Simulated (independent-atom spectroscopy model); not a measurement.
## X-ray reflectivity of Ru / Si₃N₄ / Si

Simulated: specular X-ray reflectivity by Parratt recursion with Névot-Croce roughness and Henke factors; no beam divergence or background; θ is the grazing angle of incidence, not 2θ. Photon energy 8047.8 eV; layers from the top.

```
layer  density (g/cm³)  thickness (nm)  roughness of its top (nm)
   Ru            10.82              39                        0.6
Si₃N₄             2.76            9.82                       0.82
   Si             2.33       substrate                       0.75
```

```
θ (°)  log₁₀ R
 0.07    -0.01
 0.09    -0.01
 0.11    -0.02
 0.13    -0.02
 0.15    -0.02
 0.17    -0.03
 0.19    -0.03
 0.21    -0.04
 0.23    -0.04
 0.25    -0.04
 0.27    -0.05
 0.29    -0.06
 0.31    -0.06
 0.33    -0.07
 0.35    -0.08
 0.37    -0.10
 0.39    -0.12
 0.41    -0.15
 0.43    -0.22
 0.45    -0.39
 0.47    -0.58
 0.49    -0.85
 0.51    -0.99
 0.53    -0.96
 0.55    -1.33
 0.57    -1.44
 0.59    -1.26
 0.61    -1.42
 0.63    -1.87
 0.65    -1.77
 0.67    -1.58
 0.69    -1.70
 0.71    -2.12
 0.73    -2.22
 0.75    -1.93
 0.77    -1.90
 0.79    -2.16
 0.81    -2.62
 0.83    -2.42
 0.85    -2.16
 0.87    -2.20
 0.89    -2.54
 0.91    -2.96
 0.93    -2.63
 0.95    -2.41
 0.97    -2.49
 0.99    -2.84
 1.01    -3.21
 1.03    -2.89
 1.05    -2.69
```

The reflectivity stays below one half from 0.45° on. Away from its ends the grid shows 7 minima deeper than 0.02 in log₁₀ R, and log₁₀ R is -2.7 at 1.05°.
